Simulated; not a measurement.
## NaHfO: balancing the decomposition

Method: DFT PBE, scalar-relativistic, plane waves, PAW. Settings: cutoff 420 eV, Γ-centred meshes spaced at most about 0.3 Å⁻¹, and about 0.25 Å⁻¹ or finer for metals (2π included), Gaussian smearing. No spin polarisation.

Energies over the elements count from the elements' standard structures at the same level (O₂ as a molecule), with no fitted energy shifts.

Temperature and zero-point effects are left out. These runs have no spin–orbit coupling, which can matter for Hf. In NaHfO P4/mmm an odd number of electrons in the primitive cell allows no gap without spin; a larger cell or a magnetic state could open one. A magnetic state wasn't ruled out in cells without spin, among them NaHfO P4/mmm.

A trial structure of NaHfO (reached from: YCoC type (P4/mmm); relaxed: space group P4/mmm (No. 123), a = 3.495 Å, c = 4.146 Å) has a formation energy of -1.294 eV/atom. At its composition the lowest mixture among the elements and 6 reference phases computed alike (others may be missing) consists of these:

```json
{"phase": "Na (solid)", "source": "element", "ΔE_f (eV/atom)": "-0.001"}
{"phase": "Hf (solid)", "source": "element", "ΔE_f (eV/atom)": "-0.001"}
{"phase": "HfO2 (P2_1/c)", "source": "COD", "ΔE_f (eV/atom)": "-3.461"}
```

The lowest database cells of Na (-0.001) and Hf (-0.001) lie slightly below the reference, hence the non-zero entries.

Problem. Write the balanced decomposition and find its energy per atom, per formula unit and per mole of formula units.

Solution. Balancing Na, Hf and O gives 2 NaHfO → 2 Na + Hf + HfO2. The left side holds 6 atoms, and the products take 2/6 (Na), 1/6 (Hf) and 3/6 (HfO2) of them. The mixture therefore lies at 2/6 × (-0.001) + 1/6 × (-0.001) + 3/6 × (-3.461) = -1.731 eV/atom. The reaction energy is -1.731 − (-1.294) = -0.437 eV/atom. Times 3 atoms that is -1.311 eV per NaHfO, and times 96.485 it is -126 kJ per mole of NaHfO. Decomposition is downhill, so the trial structure is unstable against this mixture.
